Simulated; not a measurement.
Be:
```xyz
1
Lattice="2.1325 0.0000 0.0000 -1.0662 1.8468 0.0000 0.0000 0.0000 26.0000" Properties=species:S:1:pos:R:3 pbc="T T F"
Be     0.0000     0.0000    13.0000
```
The layer is periodic in x and y and isolated along z.

Relaxed with r²SCAN+D4. Special points in fractions of this cell's reciprocal vectors: Γ (0.000, 0.000, 0.000); M (0.500, 0.000, 0.000); K (0.333, 0.333, 0.000).

Q: List the band energies nearest the Fermi level at these points for the unnamed program at the r²SCAN+D4 level (PAW).

A: In eV from the Fermi level; about four levels below and three above (degenerate sets whole), none deeper than 8.9 eV; … stands for higher levels left out; points with the same levels are listed once.

```csv
k,below,above
Γ,-6.96 -1.38,…
M,-0.96,…
K,–,2.82 2.82 …
```

Space group P6/mmm (flat triangular-type). The layer was typed in or built on a layer type; whether it exists free-standing was not checked. It is flat by the symmetry kept. The r²SCAN+D4 relaxation kept the symmetry of its start; whether a distortion lowers the energy is not shown. The pairwise dispersion correction was not fitted to metals.

Potentials: the later of the program's two PAW sets.
